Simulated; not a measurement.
**Question.** NbIr (L1₀ or tetragonal B2, P4/mmm) is relaxed with PBE (plane waves, PAW). What lattice parameters of the conventional cell result?

**Answer.** a = 2.872 Å, c = 3.893 Å.

The workflow started from a Materials Project entry (that database holds measured and hypothetical structures alike); the Crystallography Open Database files this formula in space group No. 123, but the cells were not matched. Its standing as an ambient phase is unchecked. The PBE relaxation kept the symmetry of its start; its stability against distortions is not shown here. No spin polarisation was allowed. Axis ratios of metals converge slowly with the k-mesh, so a and c are less sure than the volume. Spin–orbit coupling is left out wherever it is not named.

Potentials: the later of the program's two PAW sets.
